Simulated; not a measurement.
SbAs:
```
CELL_PARAMETERS angstrom
      2.03174     1.17302     3.72710
     -2.03174     1.17302     3.72710
      0.00000    -2.34605     3.72710
ATOMIC_POSITIONS crystal
  Sb 0.77143 0.77143 0.77143
  As 0.22858 0.22858 0.22858
```

Relaxed with r²SCAN. Special points in fractions of this cell's reciprocal vectors: Γ (0.000, 0.000, 0.000); T (0.500, 0.500, 0.500); H2 (0.767, 0.233, 0.500); H0 (0.500, -0.233, 0.233); L (0.500, 0.000, 0.000); S0 (0.366, -0.366, 0.000); S2 (0.634, 0.000, 0.366); F (0.500, 0.000, 0.500).

Task: List the band energies nearest the Fermi level at these points for r²SCAN (plane waves, PAW).

Result: In eV from the Fermi level; about four levels below and three above (degenerate sets whole), none deeper than 8.9 eV; points with the same levels are listed once.

```tsv
k	below	above
Γ	-5.69 -2.53 -2.12 -2.12	1.84 2.85 2.85
T	-1.77 -1.77 -0.53	0.64 0.64 1.56
H2	-5.52 -5.17 -1.32	1.08 4.89 5.00
L	-2.67 -2.66 -0.45 -0.30	0.56 1.12 8.30
S0	-5.79 -3.55 -3.28	3.01 3.09 5.17
F	-5.74 -4.11 -4.02	1.70 5.13 6.23
```

Space group R3m. The first step of the workflow began from a Materials Project structure, measured or hypothetical; the Crystallography Open Database copy checked does not list it. COD files the formula under space group No. 166, so this cell is another polymorph or a model. Its standing as an ambient phase is unchecked. The cell was relaxed with r²SCAN under the symmetry of its start; whether a distortion lowers the energy is not shown. A crystal of weakly bound layers computed without a dispersion correction: the cell and the soft elastic constants depend strongly on that. Spin–orbit coupling is left out wherever it is not named.

Potentials: the earlier of the program's two PAW sets. The files were generated under PBE; for other functionals the program regenerates the frozen cores, and for LDA and PBEsol the local potential too.
